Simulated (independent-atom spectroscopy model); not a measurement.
**NaH₃SO₅: microprobe k-ratios**

Material: NaH₃SO₅, density 2.043 g/cm³ (from a DFT-relaxed cell). Simulated microprobe data: single-scattering Monte Carlo (8000 tracks, Dirac elastic cross sections, Joy-Luo stopping), k-ratios against notional pure-element standards, absorption on the way out, no fluorescence or Coster-Kronig feeding. H to Be give no line. Absorption of lines under 1 keV comes from tables that are poor there, so their k-ratios are uncertain by tens of per cent; lines near an edge of the matrix are ill-defined too.

Beam 20 keV at normal incidence, take-off angle 40°.

```csv
line,mass share (%),k-ratio,k / mass fraction,escaping fraction,mean depth (nm)
Na Kα,16.7,0.0624,0.37,0.30,1600
S Kα,23.2,0.189,0.81,0.80,1500
O Kα,57.9,0.250,0.43,0.22,1700
```

Run: 0.74 s of CPU time on 1 thread of Intel(R) Xeon(R) Processor @ 2.60GHz (shared host), peak memory 0.87 GiB. The time includes the standards where they had not yet been cached.
